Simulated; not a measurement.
**Question.** ScAg (CsCl type, Pm-3m) is relaxed with the unnamed program at the PBEsol level (PAW). What lattice parameters of the conventional cell result?

**Answer.** a = 3.382 Å.

The workflow started from an entry of the Crystallography Open Database (COD). Its standing as an ambient phase is unchecked. The PBEsol relaxation kept the symmetry of its start; whether a distortion lowers the energy is not shown. The run is not spin-polarised.

Potentials: the later of the program's two PAW sets.
